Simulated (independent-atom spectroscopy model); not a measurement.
**Data sheet for Sb₂Pd from an independent-atom model**

Density 8.628 g/cm³ (from a cell in the Crystallography Open Database); formula mass 350 g/mol; mass fractions Sb 69.6 %, Pd 30.4 %.

**X-ray optical constants.** Calculated from Henke scattering factors for independent atoms, n = 1 − δ + iβ; rough below about 100 eV and near edges. The attenuation length counts photoabsorption alone, and no critical angle is given where β exceeds 0.3 δ.

```
hν (eV)          δ          β  attenuation length (μm)  critical angle (°)
   82.8  6.618e-02  9.833e-02                   0.0121                   –
  91.84  7.624e-02  7.058e-02                   0.0152                   –
  183.3  1.527e-02  3.106e-03                    0.173                10.0
    392  2.157e-03  1.839e-03                    0.137                   –
    594  1.735e-03  2.756e-03                   0.0603                   –
 1253.6  8.304e-04  3.269e-04                    0.241                   –
 2984.3  1.453e-04  1.709e-05                     1.93               0.977
 4510.8  6.446e-05  1.767e-05                     1.24               0.651
 9251.7  1.773e-05  1.444e-06                     7.38               0.341
   9930  1.538e-05  1.110e-06                     8.95               0.318
12398.4  9.819e-06  4.840e-07                     16.4               0.254
```

The total electron density is 2.20 per Å³.

**Photoelectron survey.** Simulated without chemical shifts from Dirac-Slater cross sections, dipole angular factors and TPP-2M paths; analyser transmission is flat. The TPP-2M gap parameter is set to 0, which shortens the paths if the solid is an insulator. Listed are full shells bound by more than 14 eV, with kinetic energy above 150 eV and area above 1 % of the strongest (a doublet is listed only if both partners pass the cuts on binding and kinetic energy, and then whole if its stronger partner passes 1 %); Auger lines and the 2s levels of N, O and F are left out, and shallow levels are bands in real solids.

Conditions: photon energy 1486.7 eV, 60° between source and analyser.

| binding energy (eV) | assignment | relative intensity |
| --- | --- | --- |
| 32.1 | Sb 4d5/2 | 15.8 |
| 33.3 | Sb 4d3/2 | 11.0 |
| 50.9 | Pd 4p3/2 | 5.4 |
| 55.7 | Pd 4p1/2 | 2.8 |
| 87.1 | Pd 4s | 2.6 |
| 95.6 | Sb 4p | 24.3 |
| 153.2 | Sb 4s | 7.1 |
| 335.2 | Pd 3d5/2 | 33.5 |
| 340.5 | Pd 3d3/2 | 23.0 |
| 528.2 | Sb 3d5/2 | 100.0 |
| 532.3 | Pd 3p3/2 | 24.6 |
| 537.5 | Sb 3d3/2 | 68.7 |
| 559.9 | Pd 3p1/2 | 12.1 |
| 671.6 | Pd 3s | 8.4 |
| 766.4 | Sb 3p3/2 | 51.0 |
| 812.7 | Sb 3p1/2 | 23.5 |
| 940.0 | Sb 3s | 14.9 |

**Electron-excited X-ray lines.** Simulated for a thin foil from relativistic binary-encounter-Bethe cross sections with tabulated yields, Coster-Kronig feeding and branching; no absorption or detector response. Only a fixed set of main lines is modelled (Kα, Kβ; from Sc Lℓ, Lη, Lα, Lβ1-4,6,15, Lγ1-3; from Gd Mα and Mβ, which are rough), and Siegbahn partners within 80 eV are merged at their weighted mean. Lines under 0.5 % are left out.

Conditions: 200 keV beam, spectrum up to 10 keV.

```csv
energy (keV),assignment,relative intensity
2.503,Pd Lℓ,1.8
2.660,Pd Lη,0.55
2.838,"Pd Lα1,2",49.1
2.990,Pd Lβ1,18.3
3.062,"Pd Lβ3,4",4.2
3.172,"Pd Lβ2,15",4.0
3.188,Sb Lℓ,3.8
3.329,Pd Lγ1,1.5
3.437,Sb Lη,1.2
3.553,"Pd Lγ2,3",0.74
3.604,"Sb Lα1,2",100.0
3.844,Sb Lβ1,43.7
3.915,"Sb Lβ3,4",16.8
3.980,Sb Lβ6,0.78
4.101,"Sb Lβ2,15",12.6
4.349,Sb Lγ1,5.6
4.600,"Sb Lγ2,3",3.4
```

**Photon attenuation.** Mixture-rule values, computed from tabulated elemental coefficients (Elam et al. 2002): photoabsorption, coherent and incoherent scattering.

```
hν (keV)  μ/ρ (cm²/g)  half-value layer (mm)  photo (%)  coherent (%)  incoherent (%)
    6.81        372.2                0.00216       99.0           1.0             0.0
    7.16        326.5                0.00246       98.9           1.1             0.0
   8.048        240.6                0.00334       98.6           1.3             0.0
    10.9        107.2                0.00749       97.7           2.3             0.1
      20        20.96                 0.0383       93.8           5.8             0.4
      30        15.85                 0.0507       95.0           4.3             0.6
      80        2.964                  0.271       91.3           4.8             3.8
     100        1.642                  0.489       87.2           5.9             6.8
   140.5       0.6981                   1.15       77.1           7.6            15.3
     300       0.1625                   4.94       38.1           8.0            53.9
```
